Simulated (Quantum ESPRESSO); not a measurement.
# Quadrupole interaction in LiP(HO)$_{2}$ (changed cell)

```
LiH2O2P
1.0
    4.79439    -2.70076     0.00000
    4.79439     2.70076     0.00000
   -2.13947     0.00000     6.30213
Li H P O
2 4 2 4
Direct
  0.25045   0.74955   0.00000
  0.74955   0.25045   0.00000
  0.63625   0.04961   0.40682
  0.36375   0.95039   0.59318
  0.95039   0.36375   0.59318
  0.04961   0.63625   0.40682
  0.80929   0.80929   0.26701
  0.19071   0.19071   0.73299
  0.91630   0.91630   0.14011
  0.08370   0.08370   0.85989
  0.64413   0.64413   0.14963
  0.35587   0.35587   0.85037
```
The cell was made here from a computed Materials Project entry: strained by -2 % along the unique axis and by +1 % across it, atoms relaxed (PBE without dispersion, pw.x of a modified build of Quantum ESPRESSO, symmetry kept). The parent is LiP(HO)2 in C2/m; whether this form has been observed was not checked. Stability against distortions was not tested.

Principal values are ordered |Vxx| ≤ |Vyy| ≤ |Vzz|, η = (Vxx − Vyy)/Vzz, and C_Q = eQVzz/h is given by its size. Cores are frozen. Against all-electron runs on small test molecules, this scheme's |Vzz| missed by −3 to +1 % on H, −2 to +6 % on O. P had no test against all-electron runs. The structure is static (0 K, no zero-point motion).

Quadrupole moments taken as inputs (sizes, barn, from the tables of PySCF and pymatgen): ⁷Li 0.0401, ²H 0.00286, ¹⁷O 0.0256.

Task: What do the calculations give at each independent site (field gradients by a PBE PAW density (pw.x of Quantum ESPRESSO, JTH datasets) with the all-electron reconstruction of Petrilli and co-workers, 30 Ha, k-mesh 5×5×4 through Γ)?

Result: 
```json
[
 {"site": "Li (atoms 1, 2)", "site symmetry": "2", "Vzz (10²¹ V/m²)": "under 0.2", "η_Q": "–", "∣C_Q∣ (MHz)": "under 0.19 (⁷Li)"},
 {"site": "H (atoms 3, 4, 5, 6)", "site symmetry": "1", "Vzz (10²¹ V/m²)": "1.54", "η_Q": "0.01", "∣C_Q∣ (MHz)": "0.11 (²H)"},
 {"site": "P (atoms 7, 8)", "site symmetry": "m", "Vzz (10²¹ V/m²)": "0.80", "η_Q": "0.04", "∣C_Q∣ (MHz)": "–"},
 {"site": "O1 (atoms 9, 10)", "site symmetry": "m", "Vzz (10²¹ V/m²)": "8.20", "η_Q": "0.18", "∣C_Q∣ (MHz)": "5.07 (¹⁷O)"},
 {"site": "O2 (atoms 11, 12)", "site symmetry": "m", "Vzz (10²¹ V/m²)": "8.23", "η_Q": "0.17", "∣C_Q∣ (MHz)": "5.09 (¹⁷O)"}
]
```
